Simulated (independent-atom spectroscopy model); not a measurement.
## MoH₈N₂O₄: X-ray fluorescence

Material: MoH₈N₂O₄, density 2.192 g/cm³ (from a DFT-relaxed cell). Simulated primary fluorescence of a thick homogeneous sample (Sherman equation, xraylib cascade cross sections); no secondary enhancement or detector response. Only a fixed set of main lines is modelled (Kα, Kβ; from Sc Lℓ, Lη, Lα, Lβ1-4,6,15, Lγ1-3; from Gd Mα and Mβ, which are rough), and Siegbahn partners within 80 eV are merged at their weighted mean. Lines under 1 keV or 0.3 % are left out.

Conditions: 8.048 keV photons, incidence 90°, take-off 30° from the surface.

| energy (keV) | assignment | relative intensity | depth (μm) |
| --- | --- | --- | --- |
| 2.016 | Mo Lℓ | 2.8 | 2.9 |
| 2.120 | Mo Lη | 0.99 | 3.3 |
| 2.293 | Mo Lα1,2 | 100.0 | 4.0 |
| 2.395 | Mo Lβ1 | 42.1 | 4.4 |
| 2.458 | Mo Lβ6 | 0.77 | 4.7 |
| 2.467 | Mo Lβ3,4 | 15.2 | 4.7 |
| 2.518 | Mo Lβ2,15 | 4.2 | 5.0 |
| 2.623 | Mo Lγ1 | 0.72 | 2.2 |
| 2.831 | Mo Lγ2,3 | 1.0 | 2.0 |

The depth is the 1/e sampling depth of each line in this geometry.

No peak is listed for H, N, O: its lines are not excited, lie outside the range or fall under the cut.
